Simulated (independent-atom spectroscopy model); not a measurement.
## Data sheet for Sc₃NiC₄ from an independent-atom model

Density 4.491 g/cm³ (from a DFT-relaxed cell); formula mass 242 g/mol; mass fractions Sc 55.8 %, Ni 24.3 %, C 19.9 %.

**Core-loss edges.** Calculated core-loss signals from Born partial cross sections, each subshell integrated from its own tabulated edge; fine structure, white lines and giant resonances are missing. Listed are K, p, d and f edges from 35 to 3200 eV; where a pair is split by more than 0.35 of the window only the lower edge is given, and overlap of windows is ignored.

Conditions: 200 keV beam, collection semi-angle 20 mrad, window 50 eV.

| edge (eV) | assignment | relative intensity | cross section (b) |
| --- | --- | --- | --- |
| 66 | Ni M2,3 | 100.0 | 18500 |
| 284 | C K | 79.8 | 3700 |
| 399 | Sc L2,3 | 98.3 | 6070 |
| 853 | Ni L2,3 | 5.7 | 1060 |

**X-ray fluorescence.** Calculated with the Sherman equation for a thick sample under monochromatic light: primary fluorescence only, ideal detector. Only a fixed set of main lines is modelled (Kα, Kβ; from Sc Lℓ, Lη, Lα, Lβ1-4,6,15, Lγ1-3; from Gd Mα and Mβ, which are rough), and Siegbahn partners within 80 eV are merged at their weighted mean. Lines under 1 keV or 0.3 % are left out.

Conditions: 20.216 keV photons, incidence 60°, take-off 40° from the surface.

```
energy (keV)  assignment  relative intensity  depth (μm)
       4.089    Sc Kα1,2                43.2         8.8
       4.460    Sc Kβ1,3                 6.9          11
       7.472    Ni Kα1,2               100.0         9.6
       8.265    Ni Kβ1,3                17.4          12
```

The depth is the 1/e sampling depth of each line in this geometry.

**Photon attenuation.** Mixture-rule values, computed from tabulated elemental coefficients (Elam et al. 2002): photoabsorption, coherent and incoherent scattering.

```tsv
hν (keV)	μ/ρ (cm²/g)	half-value layer (mm)	photo (%)	coherent (%)	incoherent (%)
2.31	710.1	0.00217	99.6	0.4	0.0
10	106.8	0.0145	99.1	0.8	0.1
20.3	15.13	0.102	96.7	2.4	0.9
80	0.4189	3.68	57.4	9.4	33.2
100	0.2818	5.48	42.8	9.4	47.8
122.1	0.2131	7.24	30.5	8.6	60.9
140.5	0.1821	8.48	23.1	7.7	69.1
200	0.1360	11.3	10.5	5.3	84.2
356	0.09932	15.5	2.6	2.4	95.0
461	0.08805	17.5	1.4	1.6	97.0
```

**Photoelectron survey.** Simulated survey. Each area is atoms × Dirac-Hartree-Slater cross section × dipole angular factor (unpolarised light) × TPP-2M mean free path, with flat transmission and tabulated elemental binding energies, so there are no chemical shifts. The TPP-2M gap parameter is set to 0, which shortens the paths if the solid is an insulator. At this photon energy non-dipole terms are ignored and TPP-2M is extrapolated. Listed are full shells bound by more than 14 eV, with kinetic energy above 150 eV and area above 1 % of the strongest (a doublet is listed only if both partners pass the cuts on binding and kinetic energy, and then whole if its stronger partner passes 1 %); Auger lines and the 2s levels of N, O and F are left out, and shallow levels are bands in real solids.

Conditions: photon energy 2984.3 eV, 45° between source and analyser.

Peaks as binding energy (eV) (assignment, relative intensity): 18.0 (C 2s, 1.4), 28.3 (Sc 3p, 16.2), 51.1 (Sc 3s, 15.4), 66.2 (Ni 3p3/2, 14.0), 68.0 (Ni 3p1/2, 7.4), 110.8 (Ni 3s, 12.1), 284.2 (C 1s, 26.5), 398.7 (Sc 2p3/2, 85.1), 403.6 (Sc 2p1/2, 44.2), 498.0 (Sc 2s, 100.0), 852.7 (Ni 2p3/2, 93.9), 870.0 (Ni 2p1/2, 49.3), 1008.6 (Ni 2s, 59.2).
